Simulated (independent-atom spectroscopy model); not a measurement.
Simulated ion backscattering from a thin film (Rutherford cross sections with L'Ecuyer screening, mean atomic weights, no energy loss or resonances); ideal resolution, and atoms about as light as the ion give no peak. Conditions: 3 MeV ⁷Li ions, scattering angle 160°.

Q: Every element of the compound shows at least one peak. Which elements are present, and in what ratio?

```csv
energy (keV),relative intensity
947,13.1
1068,23.8
1265,100.0
1772,29.8
```

In this model the signal per atom, relative to the largest, is 0.220 for the peak at 947, 0.267 for the peak at 1068, 0.420 for the peak at 1265, 1.00 for the peak at 1772.

A: Mg₂Al₃CrS₈. Assignments: 947 Mg, 1068 Al, 1265 S, 1772 Cr. Intensity over signal per atom gives Mg 13.1/0.220 ≈ 60, Al 23.8/0.267 ≈ 89, S 100.0/0.420 ≈ 240, Cr 29.8/1.00 ≈ 30, in the ratio 2 : 3 : 8 : 1.
